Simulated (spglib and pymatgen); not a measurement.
TmS in Fm-3m

Space group Fm-3m (No. 225); a = 5.4067 Å, b = 5.4067 Å, c = 5.4067 Å, α = 90.00°, β = 90.00°, γ = 90.00°

```tsv
atom	site	symmetry	x	y	z
Tm	4b	m-3m	0.5000	0.5000	0.5000
S	4a	m-3m	0.0000	0.0000	0.0000
```

The cell is strained by +2 % along [010]; perpendicular directions and fractional coordinates are kept.

Problem. What space group results, and how do the sites split?

Solution. Tetragonal, point group 4/mmm (order 16, from 48), Pearson symbol tI4. (No energy is implied.) Sites in one of the equivalent settings:

Space group I4/mmm (No. 139); a = b = 3.823 Å, c = 5.515 Å, α = β = γ = 90.00°

```tsv
atom	site	symmetry	x	y	z
Tm	2b	4/mmm	0.0000	0.0000	0.5000
S	2a	4/mmm	0.0000	0.0000	0.0000
```

Coordinates from mp-1766 of the Materials Project (computed, not measured). Analysis: spglib and pymatgen, 0.01 Å.
